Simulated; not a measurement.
In DFT-PBE with PAW potentials, SiC in the rock salt structure (Fm-3m) relaxes to a = 4.055 Å. C has 6 nearest neighbours from 2.03 Å (octahedral). Its formation energy from the elements is 52 kJ/mol of atoms, with no fitted shifts.

Electronic character: metallic (no gap).

The bulk modulus is 244 GPa.

This is a known high-pressure phase of the composition, computed here at zero pressure and temperature. The cell was relaxed with PBE under the symmetry of its start; its stability against distortions is not shown here. Its formation energy is positive at this level, so the cell may be metastable or incomplete. The references are the lowest solids computed at this level, not always the standard phases.

Potentials: the later of the program's two PAW sets.
